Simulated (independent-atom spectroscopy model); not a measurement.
**Data sheet for Zr from an independent-atom model**

Density 6.51 g/cm³ (nominal value); formula mass 91.2 g/mol; mass fractions Zr 100.0 %.

**Neutron scattering length density.** Computed from tabulated neutron scattering lengths and cross sections; absorption goes as the wavelength, and magnetic scattering is left out.

Wavelength 2.5 Å.

```
Scattering length density                                : 3.08 × 10⁻⁶ Å⁻²
Critical q                                               : 0.0124 Å⁻¹
Absorption coefficient                                   : 0.0111 cm⁻¹
Incoherent coefficient                                   : 0.000860 cm⁻¹
N × coherent cross section (no crystal structure)        : 0.277 cm⁻¹
1/e length, absorption and incoherent                    : 839 mm
X-ray scattering length density at Cu Kα (rₑNΣf₁, Henke) : 48.2 × 10⁻⁶ Å⁻²
```

**Neutron scattering length density.** Computed from tabulated neutron scattering lengths and cross sections; absorption goes as the wavelength, and magnetic scattering is left out.

Wavelength 1.798 Å.

```
Scattering length density                                : 3.08 × 10⁻⁶ Å⁻²
Critical q                                               : 0.0124 Å⁻¹
Absorption coefficient                                   : 0.00795 cm⁻¹
Incoherent coefficient                                   : 0.000860 cm⁻¹
N × coherent cross section (no crystal structure)        : 0.277 cm⁻¹
1/e length, absorption and incoherent                    : 1140 mm
X-ray scattering length density at Cu Kα (rₑNΣf₁, Henke) : 48.2 × 10⁻⁶ Å⁻²
```
